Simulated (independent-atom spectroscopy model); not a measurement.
Calculated for a thin film: kinematic factor at the mean atomic weight, Rutherford cross section in the laboratory frame with L'Ecuyer screening, area = atoms × cross section. Energy loss, isotope splitting and nuclear resonances are left out, resolution is ideal, and atoms about as light as the ion give no peak. Conditions: 1.5 MeV ⁴He ions, scattering angle 170°.

Question: Every element of the compound shows at least one peak. Which elements are present, and in what ratio?

```csv
energy (keV),relative intensity
544,59.6
746,20.1
849,66.3
1104,100.0
```

In this model the signal per atom, relative to the largest, is 0.0993 for the peak at 544, 0.201 for the peak at 746, 0.331 for the peak at 849, 1.00 for the peak at 1104.

Answer: NaCrSi₂O₆. Assignments: 544 O, 746 Na, 849 Si, 1104 Cr. Intensity over signal per atom gives O 59.6/0.0993 ≈ 600, Na 20.1/0.201 ≈ 100, Si 66.3/0.331 ≈ 200, Cr 100.0/1.00 ≈ 100, in the ratio 6 : 1 : 2 : 1.
